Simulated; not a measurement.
Infrared lines of transverse zone-centre modes from the unnamed program at the PBEsol level (PAW):

```
ω (cm⁻¹)  relative intensity
--------  ------------------
241                       12
244                       10
257                      100
265                       53
345                       91
376                       43
```

**Question.** Which of these materials gives this?
A) Al3GaN4, P3m1 (Pearson symbol hP8)
B) TaGa3, Cu3Au type
C) AlGa3As4, P-4m2 (Pearson symbol tP8)
D) Si3Ge, P-4m2 (Si on 2g, Si on 1a, Ge on 1c)

**Answer.** C, AlGa3As4, P-4m2 (Pearson symbol tP8)

The start of the workflow was typed in or built on a structure type; neither database checked (COD, Materials Project) lists it. Whether it is the stable phase at ambient conditions was not checked. The cell was relaxed with PBEsol under the symmetry of its start; whether a distortion lowers the energy is not shown.

Potentials: the earlier of the program's two PAW sets. The files were generated under PBE; for other functionals the program regenerates the frozen cores, and for LDA and PBEsol the local potential too.
